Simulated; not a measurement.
The cell is the one relaxed in the Materials Project (mp-1751), not relaxed further here; entries there can be hypothetical.

A run on ThSb: DFT, LDA, all-electron LAPW, scalar-relativistic. The input:

```yaml
crystal:
  lattice:
    - [0.0, 3.18917946, 3.18917946]
    - [3.18917946, 0.0, 3.18917946]
    - [3.18917946, 3.18917946, 0.0]
  atoms:
    - { symbol: Th, position: [0.5, 0.5, 0.5] }
    - { symbol: Sb, position: [0.0, 0.0, 0.0] }
kpoints:
  mp_grid: { grid: [10, 10, 10] }
scf:
  occupations: { method: fermi_dirac, width: 0.03 }
hamiltonian:
  xc: lda
  pseudopotentials:
    kind: all_electron
    lapw: { basis_error: 0.001, muffin_tin_radii: { Sb: 1.786, Th: 1.786 } }
output:
  forces: true
  stress: true
  eigenvalues: true
```

Q: Did this run give a result to trust?

A: No. The program refused the input. The typed spheres overlap: twice 1.786 Å exceeds the shortest distance, 3.189 Å; smaller radii, or none typed, cure it. It says:
```
Error: `kind: all_electron` solves this crystal on LAPW (the input types lapw, or this build lists no dataset of some species for it), and no LAPW basis is found for it: the given muffin-tin radii of Sb and Th, or the smallest supported ones, add up to 3.572 Å, and 3.189 Å are free between these atoms; give smaller radii, or leave one out; where each species has a listed dataset, leave lapw and dirac_shells out and run without spin–orbit coupling, or set another kind (and leave the keys of all_electron out)
```
 The same cell converged in the base run, which differs by not having this change: all sphere radii typed as 1.786 A.
